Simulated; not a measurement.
Si:
```yaml
crystal:
  lattice:
    - [1.91896, 1.10791, 9.48209]
    - [-1.91896, 1.10791, 9.48209]
    - [0.00000, -2.21582, 9.48209]
  atoms:
    - { symbol: Si, position: [0.73591, 0.73591, 0.73591] }
    - { symbol: Si, position: [0.81932, 0.81932, 0.81932] }
    - { symbol: Si, position: [0.18068, 0.18068, 0.18068] }
    - { symbol: Si, position: [0.26409, 0.26409, 0.26409] }
    - { symbol: Si, position: [0.95863, 0.95863, 0.95863] }
    - { symbol: Si, position: [0.04137, 0.04137, 0.04137] }
```

Relaxed with r²SCAN. Special points in fractions of this cell's reciprocal vectors: Γ (0.000, 0.000, 0.000); T (0.500, 0.500, 0.500); H2 (0.824, 0.176, 0.500); H0 (0.500, -0.176, 0.176); L (0.500, 0.000, 0.000); S0 (0.338, -0.338, 0.000); S2 (0.662, 0.000, 0.338); F (0.500, 0.000, 0.500).

List the band energies nearest the valence-band maximum at these points for DFT-r²SCAN with PAW potentials.

In eV from the valence-band maximum; about four levels below and three above (degenerate sets whole), none deeper than 8.9 eV; points with the same levels are listed once.

| k | below | above |
|---|---|---|
| Γ | -1.19 -1.19 -0.24 0.00 0.00 | 1.72 1.96 2.35 2.35 |
| T | -0.59 -0.59 -0.47 -0.47 | 1.51 2.49 2.74 2.74 |
| H2 | -3.89 -3.46 -2.67 -2.22 | 1.60 2.14 3.45 |
| L | -2.84 -2.83 -2.17 -1.44 | 0.92 1.12 1.25 |
| S0 | -3.93 -3.33 -2.79 -2.20 | 1.51 2.57 2.60 |
| F | -3.13 -2.03 -2.03 -1.98 | 0.69 1.16 2.11 |

Space group R-3m. The start of the workflow was typed in or built on a structure type; neither database checked (COD, Materials Project) lists it. It is not the phase usual at ambient conditions (space group No. 227). The cell was relaxed with r²SCAN under the symmetry of its start; its stability against distortions is not shown here.

Potentials: the later of the program's two PAW sets.
